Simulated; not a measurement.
Input for the program (plane-wave DFT, PAW):

```yaml
crystal:
  lattice:
    - [3.01393476, 0.0, 0.0]
    - [0.0, 3.01393476, 0.0]
    - [0.0, 0.0, 3.98701224]
  atoms:
    - { symbol: Ti, position: [0.5, 0.5, 0.5] }
    - { symbol: Hg, position: [0.0, 0.0, 0.0] }
basis:
  ecutwfc: 420
kpoints:
  mp_grid: { grid: [14, 14, 10] }
hamiltonian:
  xc: pbesol
scf:
  occupations: { method: gaussian, width: 0.1 }
output:
  forces: true
  stress: true
  eigenvalues: true
```

It can be run as
```bash
dft run input.yaml --threads 1 --pin off --backend cpu --events-out ev --progress --plain --runs-dir out  # memory cap (--max-ram) not shown
```

All numbers below come from DFT PBEsol, scalar-relativistic, plane waves, PAW.

Part of what the program printed, abridged (iterations and final results):

```
SCF iter   1: F=—  HF=-16142.191540 eV  |F-HF|=—  |Δ(HF+E_count)|=         —  Δρ=7.82e-3  dr2=2.50e-2  ethr=1.77e-3  ⟨swp⟩=4.1  Hψ=16242  notcnv=0
SCF iter   2: F=—  HF=-16142.186711 eV  |F-HF|=—  |Δ(HF+E_count)|=   4.83e-3  Δρ=1.80e-3  dr2=9.18e-4  ethr=7.80e-5  ⟨swp⟩=2.1  Hψ=7351  notcnv=0  defer=2
SCF iter   3: F=—  HF=-16142.186537 eV  |F-HF|=—  |Δ(HF+E_count)|=   1.75e-4  Δρ=7.47e-4  dr2=1.46e-4  ethr=2.87e-6  ⟨swp⟩=2.1  Hψ=6136  notcnv=0  defer=2
SCF iter   4: F=—  HF=-16142.186515 eV  |F-HF|=—  |Δ(HF+E_count)|=   2.15e-5  Δρ=1.40e-4  dr2=6.55e-6  ethr=4.57e-7  ⟨swp⟩=2.0  Hψ=6071  notcnv=0  defer=2
SCF iter   5: F=—  HF=-16142.186515 eV  |F-HF|=—  |Δ(HF+E_count)|=   1.69e-7  Δρ=4.23e-5  dr2=9.28e-7  ethr=2.05e-8  ⟨swp⟩=2.1  Hψ=5068  notcnv=0  defer=2
SCF iter   6: F=—  HF=-16142.186515 eV  |F-HF|=—  |Δ(HF+E_count)|=   2.60e-7  Δρ=1.58e-5  dr2=1.37e-7  ethr=2.90e-9  ⟨swp⟩=2.2  Hψ=5696  notcnv=0  defer=2
SCF iter   7: F=-16142.186515 eV  HF=-16142.186515 eV  |F-HF|=1.22e-9  |Δ(HF+E_count)|=   2.81e-8  Δρ=2.76e-6  dr2=2.71e-9  ethr=3.13e-10  ⟨swp⟩=5.0  Hψ=16383  notcnv=0
SCF 1 converged in 7 iterations: F = -16142.186515 eV  dr2 = 2.71e-9
SCF converged after 7 iterations
Free energy (F): -16142.186515 eV
Harris-Foulkes:  -16142.186515 eV  (|F-HF|=1.22e-9)
Internal energy: -16142.171195 eV  (E = F + TS)
E sigma→0 (E₀):  -16142.178855 eV
Entropy (-TS):   -0.015320 eV (-7.660 meV/atom)
Fermi energy:    16.644185 eV
--- Per-component energies (eV) ---
  E_band       = -484.047200
  E_kinetic    = 876.221639
  E_local      = -3109.650115  (includes V_loc(G=0)·N_el)
  E_nonlocal   = 82.924034
  E_hartree    = 1331.242154
  E_xc         = -317.353736
  E_vxc        = -385.523124  (∫ρ·V_xc dr)
  E_paw        = -10820.907760  (= ΣΔE_a)
  E_vpaw       = -610.504485  (= ΣTr[D̂ρ^β])
  E_aug_tail   = 0.001011  (compensation charges beyond the density's cutoff)
  E_ewald      = -4185.116459
  E_core_change = 0.468036  (= ΣΔE_core)
  E_smearing   = -0.015320  (= −TS)
--- Forces (eV/Å), atoms counted from 1 ---
  atom   1  Ti     0.00000000     0.00000000     0.00000000
  atom   2  Hg     0.00000000     0.00000000     0.00000000
--- Stress (GPa, compression-positive) ---
       -2.314098       0.000000       0.000000
        0.000000      -2.314098       0.000000
        0.000000       0.000000      -0.446619
  P = ⅓ Tr σ = -1.6916 GPa (-16.916 kbar)
--- Band table (eV; the first three rows and the last of 216) ---
  k-point 0: bands = ["-98.8517", "-47.2076", "-47.1895", "-47.1895", "-40.1651", "-16.6625", "-16.3240", "-16.3240", "7.1903", "8.0716", "8.5357", "9.6283", "9.6283", "10.1022", "16.2198", "16.4093", "18.0513", "18.6321", "18.6321", "19.1436"]
  k-point 1: bands = ["-98.8517", "-47.2077", "-47.1895", "-47.1895", "-40.1649", "-16.6646", "-16.3240", "-16.3240", "7.2659", "8.0795", "8.6016", "9.6322", "9.6322", "10.1042", "16.0547", "16.1889", "17.8696", "18.5392", "18.5392", "19.1358"]
  k-point 2: bands = ["-98.8517", "-47.2080", "-47.1895", "-47.1895", "-40.1645", "-16.6702", "-16.3242", "-16.3242", "7.4609", "8.1000", "8.8174", "9.6426", "9.6426", "10.1094", "15.0560", "16.1087", "17.6559", "18.3147", "18.3147", "19.1154"]
  k-point 215: bands = ["-98.8493", "-47.2312", "-47.2312", "-47.2010", "-40.1108", "-16.6226", "-16.5527", "-16.5527", "8.2495", "8.7831", "8.7831", "9.9612", "10.8264", "14.5453", "14.8854", "14.8854", "17.8587", "18.3074", "19.8528", "22.4992"]
```

Self-consistency was reached.

Spin–orbit coupling is left out, which can shift energies with elements as heavy as these.

Timing: the PBEsol single point behind this (2 atoms in its input) took 2.5 s of wall time on one thread (processor not recorded). The program was a development build.
